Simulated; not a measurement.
ZnSiP₂ (chalcopyrite)

```
ZnSiP2
1.0
   -2.67663     2.67663     5.22239
    2.67663    -2.67663     5.22239
    2.67663     2.67663    -5.22239
Zn Si P
2 2 4
Cartesian
  0.00000   2.67663   2.61120
  0.00000   0.00000   0.00000
  2.67663   0.00000   2.61120
  0.00000   0.00000   5.22239
  1.33832   1.41612  -1.30560
  1.33832   1.26051   3.91679
  3.93714   1.33832   1.30560
 -1.26051   1.33832   6.52799
```

This relaxed cell (volume V₀) is scaled evenly in all directions, its shape held. The atoms relax within the cell's symmetry.

Calculation: PBEsol (plane waves to 420 eV, PAW, scalar-relativistic). k mesh 9×9×9 (Γ-centred), Fermi-Dirac smearing 0.05 eV. The energy includes the smearing's −TS. Compression counts positive. With the shape held, the modulus is that of even scaling; a crystal free to change shape is softer. Relaxed ZnSiP2 has the space group of a phase filed in the COD or a table of measured cells, and wasn't matched to it further. ZnSiP2 was relaxed with its symmetry unable to fall. ΔE is measured from the relaxed starting cell.

```tsv
V (Å³/atom)	ΔE (meV/atom)
15.714	189.3
16.213	124.3
16.712	75.4
17.211	40.2
17.710	withheld
18.209	4.0
18.708	0.0
19.206	3.7
19.705	14.0
20.204	30.1
20.703	51.1
21.202	76.5
21.701	105.4
```

Fit a third-order Birch-Murnaghan form (E₀, V₀, B₀, B₀′ free) to the given rows and predict ΔE at V = 17.710.

Least squares on the 12 given rows: ΔE = E₀ + (9V₀B₀/16)·y²·[2 + (B₀′ − 4)y], y = (V₀/V)^(2/3) − 1, with V₀ = 18.708 Å³/atom, B₀ = 92.33 GPa (160.2 GPa = 1 eV/Å³; the term in eV is multiplied by 1000), B₀′ = 4.43, E₀ = 0.06 meV/atom; root-mean-square residual 0.06 meV/atom. At 17.710 the fit gives 17.0 meV/atom; the calculation gives 17.0 meV/atom, the same to the digits shown. For the pressure the fit gives 5.7 GPa against the computed 5.7 GPa.

(A scan under strain: stresses follow from slopes of the energy per volume, elastic moduli from its curvatures.)
